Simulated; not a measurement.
# How far is this CsC16 from the hull?

Level of theory: DFT PBE+D3(BJ), scalar-relativistic, plane waves, PAW. All cells share a 420 eV cutoff and Γ-centred k meshes spaced at most about 0.3 Å⁻¹ (about 0.25 or finer for metals, 2π included). No spin polarisation.

Formation energies are uncorrected and refer to the elements' standard structures at the same level.

Temperature and zero-point effects are left out. For metals, differences of a few meV/atom aren't resolved. In CsC16 P6/mmm, CsC8 P6/mmm an odd number of electrons in the primitive cell allows no gap without spin; a larger cell or a magnetic state could open one.

The competitors are the elements and 1 reference phase of this chemical system (from databases or known types: CsC8), relaxed at the same level; some compounds that the Crystallography Open Database lists (CsC10) aren't among them, so the margin is a lower bound.

The candidate was reached from: Cs between graphite sheets, stage 2.

```yaml
crystal:
  lattice:
    - [4.94413, 0.00000, 0.00000]
    - [-2.47206, 4.28174, 0.00000]
    - [0.00000, 0.00000, 9.47373]
  atoms:
    - { symbol: Cs, position: [0.00000, 0.00000, 0.00000] }
    - { symbol: C, position: [0.33326, 0.16663, 0.68190] }
    - { symbol: C, position: [0.33333, 0.66667, 0.68363] }
    - { symbol: C, position: [0.83337, 0.16663, 0.68190] }
    - { symbol: C, position: [0.83337, 0.66674, 0.68190] }
    - { symbol: C, position: [0.16663, 0.33326, 0.68190] }
    - { symbol: C, position: [0.16663, 0.83337, 0.68190] }
    - { symbol: C, position: [0.66667, 0.33333, 0.68363] }
    - { symbol: C, position: [0.66674, 0.83337, 0.68190] }
    - { symbol: C, position: [0.33326, 0.16663, 0.31811] }
    - { symbol: C, position: [0.33333, 0.66667, 0.31637] }
    - { symbol: C, position: [0.83337, 0.16663, 0.31811] }
    - { symbol: C, position: [0.83337, 0.66674, 0.31811] }
    - { symbol: C, position: [0.16663, 0.33326, 0.31811] }
    - { symbol: C, position: [0.16663, 0.83337, 0.31811] }
    - { symbol: C, position: [0.66667, 0.33333, 0.31637] }
    - { symbol: C, position: [0.66674, 0.83337, 0.31811] }
```

Question: Where does it stand against these competitors?

Answer: Not stable. Its formation energy is -0.007 eV/atom. The lowest competing mixture at this composition is this:

| phase | space group | source | share of atoms | ΔE_f (eV/atom) |
| --- | --- | --- | --- | --- |
| C | - | element | 0.4706 | -0.0004 |
| CsC8 | P6/mmm (No. 191) | Materials Project | 0.5294 | -0.041 |

The lowest database cell of C (-0.0004) lies slightly below the reference, hence the non-zero entry.

The mixture lies at -0.022 eV/atom, and the candidate lies at least 15 meV/atom above it. The candidate matches no cell in the subsets of the Crystallography Open Database and the Materials Project at hand. Whether it is a true minimum wasn't tested by phonons. It holds C–C nets (shortest 1.43 Å).
